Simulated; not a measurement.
# Structures of Hg2Sb: which is lowest?

Plane-wave DFT with scalar-relativistic PAW potentials, cutoff 500 eV, Γ-centred meshes chosen by cell and gap, Gaussian smearing with energies taken to zero width. Every cell was relaxed (cell and atoms) in a run of its own, within the symmetry of its start. Functional: r2SCAN.

Relaxed structures (starts from databases or built by putting these elements on another compound's sites):
A. P6/mmm, 3 atoms in the computed cell, a = 5.460 Å, c = 3.036 Å; sites (symmetry × multiplicity) Sb 6/mmm × 1, Hg -6m2 × 2; start: built
B. Fm-3m, 3 atoms in the computed cell, a = 7.045 Å; sites (symmetry × multiplicity) Hg -43m × 8, Sb m-3m × 4; start: built

Question: Rank them by energy. Could pressure change the order?

Answer:
```tsv
structure	group	E − E(lowest) (meV/atom)	V (Å³/atom)	gap on mesh (eV)
B	Fm-3m	0.0	29.13	0.00
A	P6/mmm	85	26.13	0.00
```

B is lowest, 85 meV/atom under A. A is denser by 3.00 Å³/atom, so pressure favours it: ΔE/ΔV, with ΔE in eV and 1 eV/Å³ = 160.2 GPa, gives about 4.5 GPa for equal enthalpy if both cells were rigid, a rough figure since the two compress differently. Other structures may lie lower than all of these, and vibrations aren't counted.

Spin-orbit coupling is left out, which matters for the bands of heavy elements.

Run times: of two timed runs behind this (r2SCAN cell relaxation; inputs of 3 atoms), the shorter took 2.3 min of wall time and the longer 3.8 min, on one thread of Arm Neoverse N1 or Intel Xeon Platinum 8259CL (Skylake/Cascade Lake). The hosts were shared, so the times are rough. The program was a development build.
